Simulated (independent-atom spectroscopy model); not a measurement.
# X-ray reflectivity of Fe / InP

Simulated: specular X-ray reflectivity by Parratt recursion with Névot-Croce roughness and Henke factors; no beam divergence or background; θ is the grazing angle of incidence, not 2θ. Photon energy 8047.8 eV; layers from the top.

| layer | density (g/cm³) | thickness (nm) | roughness of its top (nm) |
| --- | --- | --- | --- |
| Fe | 7.68 | 1.87 | 0.33 |
| InP | 4.81 | substrate | 0.62 |

(θ (°), log₁₀ R): (0.100, -0.03), (0.150, -0.05), (0.200, -0.08), (0.250, -0.13), (0.300, -0.35), (0.350, -0.89), (0.400, -1.20), (0.450, -1.43), (0.500, -1.60), (0.550, -1.76), (0.600, -1.89), (0.650, -2.01), (0.700, -2.13), (0.750, -2.23), (0.800, -2.34), (0.850, -2.43), (0.900, -2.53), (0.950, -2.62), (1.000, -2.72), (1.050, -2.81), (1.100, -2.90), (1.150, -2.99), (1.200, -3.08), (1.250, -3.17), (1.300, -3.26), (1.350, -3.35), (1.400, -3.44), (1.450, -3.53), (1.500, -3.62), (1.550, -3.71), (1.600, -3.81), (1.650, -3.90), (1.700, -3.98), (1.750, -4.07), (1.800, -4.16), (1.850, -4.25), (1.900, -4.33), (1.950, -4.41), (2.000, -4.49), (2.050, -4.56)

The reflectivity stays below one half from 0.3° on. Away from its ends the grid shows no minima deeper than 0.02 in log₁₀ R, and log₁₀ R is -4.6 at 2.05°.
